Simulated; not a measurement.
Input file:

```yaml
crystal:
  lattice:
    - [4.4636688271, 0.0, 0.0]
    - [0.0, 2.944448463, 0.0]
    - [-0.288188786, 0.0, 4.9351777449]
  atoms:
    - { symbol: Ca, position: [0.500358, 0.5, 0.475387] }
    - { symbol: Si, position: [0.000984, 0.0, 0.002469] }
    - { symbol: H, position: [0.978517, 0.0, 0.516908] }
    - { symbol: H, position: [0.465354, 0.5, 0.971458] }
    - { symbol: O, position: [0.223706, 0.0, 0.309092] }
    - { symbol: O, position: [0.248094, 0.5, 0.859423] }
    - { symbol: O, position: [0.802593, 0.0, 0.658646] }
    - { symbol: O, position: [0.771894, 0.5, 0.106416] }
basis:
  ecutwfc: 420
kpoints:
  mp_grid: { grid: [6, 8, 6] }
hamiltonian:
  xc: pbe
scf:
  occupations: { method: gaussian, width: 0.02 }
output:
  forces: true
  stress: true
  eigenvalues: true
  populations: true
```

Run as
```bash
dft run input.yaml --threads 1 --pin off --max-ram 2560MiB --backend cpu --events-out ev --progress --plain --runs-dir out
```

Method: DFT PBE, scalar-relativistic, plane waves, PAW.

Abridged output (iterations and final results):

```
SCF iter   1: F=—  HF=-4759.589392 eV  |F-HF|=—  |Δ(HF+E_count)|=         —  Δρ=3.04e-3  dr2=3.39e-3  ethr=1.77e-3  ⟨swp⟩=9.2  Hψ=17323  notcnv=0  defer=9
SCF iter   2: F=—  HF=-4759.589307 eV  |F-HF|=—  |Δ(HF+E_count)|=   8.54e-5  Δρ=1.26e-3  dr2=5.35e-4  ethr=8.46e-6  ⟨swp⟩=2.1  Hψ=5679  notcnv=0  defer=273
SCF iter   3: F=—  HF=-4759.589637 eV  |F-HF|=—  |Δ(HF+E_count)|=   3.30e-4  Δρ=3.65e-4  dr2=7.42e-5  ethr=1.34e-6  ⟨swp⟩=2.0  Hψ=4356  notcnv=0  defer=273
SCF iter   4: F=—  HF=-4759.589508 eV  |F-HF|=—  |Δ(HF+E_count)|=   1.29e-4  Δρ=1.10e-4  dr2=3.18e-6  ethr=1.86e-7  ⟨swp⟩=2.1  Hψ=3925  notcnv=0  defer=273
SCF iter   5: F=—  HF=-4759.589514 eV  |F-HF|=—  |Δ(HF+E_count)|=   5.91e-6  Δρ=2.75e-5  dr2=1.85e-7  ethr=7.96e-9  ⟨swp⟩=2.3  Hψ=4123  notcnv=0  defer=273
SCF iter   6: F=-4759.589514 eV  HF=-4759.589514 eV  |F-HF|=8.36e-9  |Δ(HF+E_count)|=   3.51e-7  Δρ=6.04e-6  dr2=1.08e-8  ethr=2.50e-10  ⟨swp⟩=10.0  Hψ=13895  notcnv=0
SCF 1 converged in 6 iterations: F = -4759.589514 eV  dr2 = 1.08e-8
SCF converged after 6 iterations
Free energy (F): -4759.589514 eV
Harris-Foulkes:  -4759.589514 eV  (|F-HF|=8.36e-9)
Internal energy: -4759.589514 eV  (E = F + TS)
E sigma→0 (E₀):  -4759.589514 eV
Fermi energy:    9.496146 eV
--- Per-component energies (eV) ---
  E_band       = -99.250655
  E_kinetic    = 1067.517945
  E_local      = -1954.887051  (includes V_loc(G=0)·N_el)
  E_nonlocal   = 280.703788
  E_hartree    = 673.498943
  E_xc         = -511.417561
  E_vxc        = -626.234526  (∫ρ·V_xc dr)
  E_paw        = -2006.249939  (= ΣΔE_a)
  E_vpaw       = -213.357072  (= ΣTr[D̂ρ^β])
  E_aug_tail   = 0.007902  (compensation charges beyond the density's cutoff)
  E_ewald      = -2308.763542
  E_smearing   =  0.000000  (= −TS)
--- Forces (eV/Å), atoms counted from 1 ---
  atom   1  Ca     0.42411831     0.00000000     0.34197558
  atom   2  Si     0.03309554     0.00000000     0.17855480
  atom   3  H     -0.64708485     0.00000000     0.67167114
  atom   4  H     -0.72305332     0.00000000    -0.46582691
  atom   5  O     -3.16849318     0.00000000    -2.79804192
  atom   6  O     -0.15216306     0.00000000     1.73315506
  atom   7  O      3.20158473     0.00000000     1.70704497
  atom   8  O      1.03200941     0.00000000    -1.36853986
--- Stress (GPa, compression-positive) ---
        9.151891       0.000000       2.421581
        0.000000      14.826254       0.000000
        2.421579       0.000000       4.574182
  P = ⅓ Tr σ = 9.5174 GPa (95.174 kbar)
--- Band table (eV; the first three rows and the last of 100) ---
  k-point 0: bands = ["-29.0204", "-12.3177", "-11.7147", "-11.0000", "-9.9484", "-9.7821", "-9.0356", "-7.5355", "-0.4632", "0.7606", "2.9875", "3.9990", "4.0792", "4.8689", "5.2518", "5.3518", "6.2270", "6.7177", "7.0699", "7.3798", "11.4698", "14.2516", "14.5677", "16.2793", "17.1486", "17.1696", "18.2111", "18.8856"]
  k-point 1: bands = ["-29.0201", "-12.4340", "-11.6189", "-10.8806", "-9.9935", "-9.7818", "-9.1300", "-7.5152", "-0.4027", "0.9105", "2.9668", "3.9303", "3.9898", "4.8137", "5.3546", "5.3988", "6.2833", "6.3942", "7.0606", "7.3142", "11.7906", "14.1845", "14.8438", "16.2146", "16.9775", "17.1300", "17.9579", "18.5729"]
  k-point 2: bands = ["-29.0195", "-12.5996", "-11.4865", "-10.6237", "-10.0392", "-9.7813", "-9.3965", "-7.4641", "-0.2828", "1.2375", "2.9476", "3.6442", "3.9713", "4.9276", "5.3035", "5.3602", "5.9115", "6.4212", "7.0316", "7.1568", "12.5152", "14.0200", "15.2705", "16.1408", "16.7252", "17.0631", "17.7027", "18.2151"]
  k-point 99: bands = ["-28.8316", "-12.0889", "-11.3947", "-10.3944", "-10.2854", "-10.1031", "-9.0448", "-7.9484", "-0.0435", "0.8150", "1.3686", "2.4816", "3.2443", "4.1227", "5.1059", "5.7440", "5.8609", "6.0326", "6.4899", "7.1610", "14.2440", "14.4040", "15.5539", "16.2058", "17.6931", "17.7844", "18.5970", "18.8522"]
--- Löwdin populations: 8 sites ---
  site symbol q [e]
     0     Ca      8.2509
     1     Si      2.4911
     2      H      0.6713
     3      H      0.6747
     4      O      7.0022
     5      O      6.7360
     6      O      6.8702
     7      O      6.8093
  spilling = 0.012358 (of n_electrons = 40.000000)
```

The calculation finished and met its thresholds.

Run time: the PBE single point behind this (8 atoms in its input) needed 35 s on one thread (processor not recorded). The program was a development build.
